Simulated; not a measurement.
How far is this ScAl₃ from the hull?

These are results of an electronic-structure code, DFT PBE, scalar-relativistic, plane waves, PAW, not measurements. Settings: cutoff 420 eV, Γ-centred meshes spaced at most about 0.3 Å⁻¹, and about 0.25 Å⁻¹ or finer for metals (2π included), Gaussian smearing. No spin polarisation.

The zero of energy is the elements' standard structures at the same level; no fitted shifts are applied.

All energies are static (0 K, no zero-point motion).

The competitors are the elements and 5 reference phases of this chemical system (from databases or known types: Sc2Al, Sc3Al, ScAl, ScAl2, ScAl3), relaxed at the same level; other known phases may be missing.

The candidate was reached from: Si3H type (P-3m1).

```
Sc Al
1.0
     4.12101    0.00000    0.00000
    -2.06050    3.56890    0.00000
     0.00000    0.00000   12.01625
Sc Al
2 6
Direct
  0.66667 0.33333 0.91180
  0.33333 0.66667 0.08820
  0.33333 0.66667 0.55406
  0.66667 0.33333 0.44594
  0.33333 0.66667 0.77726
  0.66667 0.33333 0.22273
  0.66667 0.33333 0.67131
  0.33333 0.66667 0.32869
```

Task: Where does it stand against these competitors?

Result: Not the lowest form: another structure of the same formula lies lower. Its formation energy is 0.104 eV/atom. The lowest competing phase at this composition is this:

```json
{"phase": "ScAl3", "space group": "Pm-3m (No. 221)", "source": "Materials Project", "share of atoms": "1.0000", "ΔE_f (eV/atom)": "-0.453"}
```

The candidate lies 0.56 eV/atom above this phase. The candidate matches no cell in the subsets of the Crystallography Open Database and the Materials Project at hand. A phase this far over the hull is unlikely to be made.
